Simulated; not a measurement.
GaFe2 (P-3m1): couplings from the magnetic force theorem

The source of the geometry is a structure from the Materials Project; atoms and cell stay fixed.

Functional, mesh and filling: PBE, 13×13×5 k mesh, Fermi–Dirac smearing of 0.025 eV. PAW means the program on its default frozen-core files. Site moments are integrated in spheres about the atoms.

The input and its command:

```yaml
crystal:
  lattice:
    - [2.6530157812, 0.0, 0.0]
    - [-1.3265078906, 2.2975790632, 0.0]
    - [0.0, 0.0, 6.339092]
  atoms:
    - { symbol: Ga, position: [0.0, 0.0, 0.0] }
    - { symbol: Fe, position: [0.3333333333, 0.6666666667, 0.66656], spin: 2.2 }
    - { symbol: Fe, position: [0.6666666667, 0.3333333333, 0.33344], spin: -2.2 }
magnetization:
  spin_polarized: true
kpoints:
  mp_grid: { grid: [13, 13, 5] }
scf:
  occupations: { method: fermi_dirac, width: 0.025 }
  lower_state_search: "off"
hamiltonian:
  xc: pbe
  pseudopotentials: { kind: paw }
output:
  eigenvalues: false
  eigenstates:
    nscf_kmesh: { grid: [13, 13, 5] }
    top_band: c32
    exchange_couplings: { magnetic: [{ species: Fe }] }
  write_density: true
  write_potential: true
  elf: true
  volumetric_format: npy
```

Command: `dft run input.yaml --threads 2 --pin off --max-ram 6144MiB --backend cpu --events-out ev --progress --plain --runs-dir out`

Site moments (μB): Ga1 0.00, Fe2 2.25, Fe3 -2.25. Cell moment 0.00 μB.

Couplings come from the force theorem (directions of the magnetic atoms constrained, all else relaxed) on a 13×13×5 mesh, with E = −Σ J e_i·e_j over ordered pairs of unit vectors, so positive J favours parallel moments.

```csv
pair,count,J PAW (meV)
Fe2–Fe at 2.61 Å,3,+12.93
Fe2–Fe at 2.65 Å,6,+12.62
Fe2–Fe at 3.72 Å,3,+18.65
Fe2–Fe at 4.50 Å,3,-4.92
Fe2–Fe at 4.57 Å,6,-0.35
Fe2–Fe at 4.60 Å,6,-1.36
Fe2–Fe at 5.22 Å,3,+5.39
Fe2–Fe at 5.31 Å,6,+4.65
```

The program reports that this state isn't the lowest of its own couplings.

The couplings come from one mesh, and their convergence in k wasn't tested.

They shouldn't be read as transferable Heisenberg parameters: they are taken about a state that they themselves reject, with itinerant moments.

The runs typed with the search for lower states off end where their start leads. None of this fixes the real material's magnetic order: only patterns that fit the cell were computed, at zero temperature, with a functional that can overstate moments.

Run time: the run behind this (3 atoms in its input) needed 4 min of wall time on 2 threads of Intel Xeon 6975P-C (Granite Rapids), with a peak memory of 1.3 GiB. The host was shared with other jobs. The program was a development build.
